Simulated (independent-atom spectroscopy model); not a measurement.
**LaIr₃: ion backscattering**

Material: LaIr₃, density 15.969 g/cm³ (from a DFT-relaxed cell). Calculated for a thin film: kinematic factor at the mean atomic weight, Rutherford cross section in the laboratory frame with L'Ecuyer screening, area = atoms × cross section. Energy loss, isotope splitting and nuclear resonances are left out, resolution is ideal, and atoms about as light as the ion give no peak.

Conditions: 2 MeV ⁴He ions, scattering angle 150°.

```
energy (keV)  assignment  relative intensity  kinematic factor  cross section (b/sr)
        1796          La                18.4            0.8980                  4.78
        1850          Ir               100.0            0.9252                  8.68
```
